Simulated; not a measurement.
MgO (rock salt, Fm-3m) under volume change, r²SCAN (plane waves, PAW), scaled uniformly.

```
V (Å³/atom)  E − E(relaxed) (meV/atom)  P (GPa)  gap on the k-mesh (eV)
-----------  -------------------------  -------  ----------------------
8.453                             46.0    19.09                    6.70
8.732                             19.4    11.73                    6.34
9.011                                ?        ?                       ?
9.290                              0.0     0.02                    5.69
9.568                                ?        ?                       ?
9.847                             15.7    -8.61                    5.11
10.126                            33.7   -12.04                    4.85
```

Problem. Fill in the missing entries.

Solution. 
- 9.568, E − E(relaxed) (meV/atom): 4.1
- 9.568, P (GPa): -4.63
- 9.568, gap on the k-mesh (eV): 5.39
- 9.011, E − E(relaxed) (meV/atom): 4.6
- 9.011, P (GPa): 5.42
- 9.011, gap on the k-mesh (eV): 6.00

Problem. What does a third-order Birch–Murnaghan fit give for V₀, B₀ and B′?

Solution. V₀ = 9.29 Å³/atom, B₀ = 167 GPa, B′ = 4.1.

Problem. How does the gap respond to pressure near equilibrium?

Solution. dE_g/d ln V ≈ -10.2 eV, so dE_g/dP = −(dE_g/d ln V)/B₀ ≈ 61 meV/GPa (for the gap sampled on this mesh).

The r²SCAN relaxation started from an orthorhombic structure of lower symmetry and ended in rock salt. The volume moved by -16 % from the start of the relaxation.

Potentials: the later of the program's two PAW sets.
